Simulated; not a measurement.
MgSiN2:
```
MgSiN2
1.0
    5.27600     0.00000     0.00000
    0.00000     6.47172     0.00000
    0.00000     0.00000     4.99385
N Si Mg
8 4 4
Direct
  0.04833   0.09561   0.34697
  0.95167   0.90439   0.84697
  0.45167   0.59561   0.84697
  0.54833   0.40439   0.34697
  0.10886   0.65546   0.40985
  0.89114   0.34454   0.90985
  0.39114   0.15546   0.90985
  0.60886   0.84454   0.40985
  0.07021   0.12549   0.99946
  0.92979   0.87451   0.49946
  0.42979   0.62549   0.49946
  0.57021   0.37451   0.99946
  0.08405   0.62275   0.98772
  0.91595   0.37725   0.48772
  0.41595   0.12275   0.48772
  0.58405   0.87725   0.98772
```

Tensor components refer to the Cartesian frame of this cell.

Problem. Give the high-frequency dielectric tensor and the Born effective charge tensors of the independent atoms from DFPT, PBEsol in a plane-wave PAW code.

Solution. 
ε∞:
```
4.43  0.00  0.00
0.00  4.35  0.00
0.00  0.00  4.49
```
Z* of atom 1 (N), rows: field, columns: displacement, in e:
```
-2.05  -0.11   0.17
-0.30  -2.50   0.48
 0.18   0.49  -3.03
```
Z* of atom 5 (N), rows: field, columns: displacement, in e:
```
-3.04   0.47  -0.10
 0.50  -2.47  -0.15
-0.04  -0.13  -2.17
```
Z* of atom 9 (Si), rows: field, columns: displacement, in e:
```
 3.17  -0.17  -0.05
 0.18   3.03  -0.18
 0.08   0.22   3.13
```
Z* of atom 13 (Mg), rows: field, columns: displacement, in e:
```
 1.92   0.03  -0.03
-0.04   1.94   0.00
-0.03  -0.04   2.07
```

Space group Pna2_1. The PBEsol relaxation kept the symmetry of its start.

Potentials: the later of the program's two PAW sets.
